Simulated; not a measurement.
SiRu (CsCl type), relaxed and computed with several functionals (plane waves, PAW).

```
functional  a (Å)  ΔH_f (eV/atom)  B₀ by P(V) fit (GPa)
----------  -----  --------------  --------------------
r²SCAN      2.913           -0.65                   280
PBE             …               …                     …
PBEsol      2.909           -0.72                   277
LDA         2.893           -0.71                   288
```

Fill in the missing entries.


- PBE, a (Å): 2.936
- PBE, ΔH_f (eV/atom): -0.63
- PBE, B₀ by P(V) fit (GPa): 252

Standing as an ambient phase not checked: SiRu, CsCl type. All cells were relaxed under the symmetry of their starts (and spin orders); stability against distortions was not tested throughout. Rows with no word on spin ran without spin polarisation. Scalar-relativistic: spin–orbit coupling is off unless named, which matters more the heavier the elements.

Potentials: the later of the program's two PAW sets.

The program is a plane-wave DFT code.

Formation energies count from the lowest solids of the elements computed at the same level, not from gases.
